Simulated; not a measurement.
BeS:
```yaml
crystal:
  lattice:
    - [3.27103, 0.00000, 0.00000]
    - [-1.63551, 2.83279, 0.00000]
    - [0.00000, 0.00000, 5.20655]
  atoms:
    - { symbol: Be, position: [0.00000, 0.00000, 0.00000] }
    - { symbol: Be, position: [0.00000, 0.00000, 0.50000] }
    - { symbol: S, position: [0.33333, 0.66667, 0.25000] }
    - { symbol: S, position: [0.66667, 0.33333, 0.75000] }
```

Cartesian axes are those of the cell as given.

**Question.** Give the high-frequency dielectric tensor and the Born effective charge tensors of the independent atoms from DFPT, the unnamed program at the PBEsol level (PAW).

**Answer.** 
ε∞:
```
9.00  0.00  0.00
0.00  9.00  0.00
0.00  0.00  9.92
```
Z* of atom 1 (Be), rows: field, columns: displacement, in e:
```
2.63  0.00  0.00
0.00  2.63  0.00
0.00  0.00  2.83
```
Z* of atom 3 (S), rows: field, columns: displacement, in e:
```
-2.63   0.00   0.00
 0.00  -2.63   0.00
 0.00   0.00  -2.83
```

Space group P6_3/mmc (NiAs type). This is a known high-pressure phase of the composition, computed here at zero pressure and temperature. The PBEsol relaxation kept the symmetry of its start. At this level the phase is dynamically unstable (imaginary phonons).

Potentials: the earlier of the program's two PAW sets. The files were generated under PBE; for other functionals the program regenerates the frozen cores, and for LDA and PBEsol the local potential too.
